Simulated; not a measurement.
With plane-wave PAW PBEsol, CoPdN2 in the trigonal phase (R-3m; Co on 3b, Pd on 3a, N on 6c) relaxes to a = 2.747 Å, c = 17.927 Å. Co has 6 nearest neighbours from 1.90 Å (octahedral); Pd has 2 nearest neighbours from 1.95 Å (linear). Against the elements it lies at 0.34 eV/atom, with no fitted shifts.

Electronic character: metallic (no gap). The magnetic state found is non-magnetic (starting moments vanished).

The highest mode at Γ lies at 761 cm⁻¹.

The start of the workflow was typed in or built on a structure type; neither database checked (COD, Materials Project) lists it. Its standing as an ambient phase is unchecked. The cell was relaxed with PBEsol under the symmetry of its start; whether a distortion lowers the energy is not shown. The workflow began spin-polarised and lost its moments. Its formation energy is positive at this level, so the cell may be metastable or incomplete. As this level gives no gap, phonon frequencies hold no LO–TO term and depend on the k-mesh and smearing (Fermi–Dirac, 0.1 eV here). The references are the lowest solids computed at this level, not always the standard phases (solids in place of the gases). Spin–orbit coupling is left out wherever it is not named.

Potentials: the later of the program's two PAW sets.
